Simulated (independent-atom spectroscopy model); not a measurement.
## Li₂FeOF₃: X-ray fluorescence

Material: Li₂FeOF₃, density 3.104 g/cm³ (from a DFT-relaxed cell). Calculated with the Sherman equation for a thick sample under monochromatic light: primary fluorescence only, ideal detector. Only a fixed set of main lines is modelled (Kα, Kβ; from Sc Lℓ, Lη, Lα, Lβ1-4,6,15, Lγ1-3; from Gd Mα and Mβ, which are rough), and Siegbahn partners within 80 eV are merged at their weighted mean. Lines under 1 keV or 0.3 % are left out.

Conditions: 30 keV photons, incidence 90°, take-off 30° from the surface.

| energy (keV) | assignment | relative intensity | depth (μm) |
| --- | --- | --- | --- |
| 6.400 | Fe Kα1,2 | 100.0 | 36 |
| 7.058 | Fe Kβ1,3 | 17.5 | 47 |

The depth is the 1/e sampling depth of each line in this geometry.

No peak is listed for Li, O, F: its lines are not excited, lie outside the range or fall under the cut.
